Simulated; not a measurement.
FePO$_{4}$:
```
CELL_PARAMETERS angstrom
      3.91503     2.60946     0.00000
     -3.91503     2.60946     0.00000
      0.00000     0.00000     6.38904
ATOMIC_POSITIONS crystal
  Fe 0.00000 0.00000 0.00000
  Fe 0.00000 0.00000 0.50000
  P  0.34684 0.65316 0.75000
  P  0.65316 0.34684 0.25000
  O  0.23917 0.76083 0.94666
  O  0.76083 0.23917 0.05334
  O  0.76083 0.23917 0.44666
  O  0.23917 0.76083 0.55334
  O  0.21960 0.29390 0.75000
  O  0.78040 0.70610 0.25000
  O  0.29390 0.21960 0.25000
  O  0.70610 0.78040 0.75000
```
The run is spin-polarised; directions of the spins, atom by atom: ↑ ↓ 0 0 0 0 0 0 0 0 0 0.

Relaxed with HSE06.

**Question.** Give the Bader charges and basin volumes of the independent atoms, HSE06 (plane waves, PAW).

**Answer.** 

| atom | Bader charge (e) | Bader volume (Å³) |
|---|---|---|
| Fe1 | +2.05 | 7.7 |
| P3 | +3.88 | 2.8 |
| O5 | -1.48 | 13.7 |
| O9 | -1.49 | 13.7 |

Space group Cmcm. The workflow started from a Materials Project entry (that database holds measured and hypothetical structures alike); the Crystallography Open Database copy checked does not list it. COD files the formula under space group No. 14, 61, 62, 152. Its standing as an ambient phase is unchecked. Symmetry was held in the HSE06 relaxation, as lowered by the spin order; whether a distortion lowers the energy is not shown. The final state is antiferromagnetic, the only order run, not a proven ground state. Other orbital occupations within this spin state were not tried.

Potentials: the later of the program's two PAW sets.
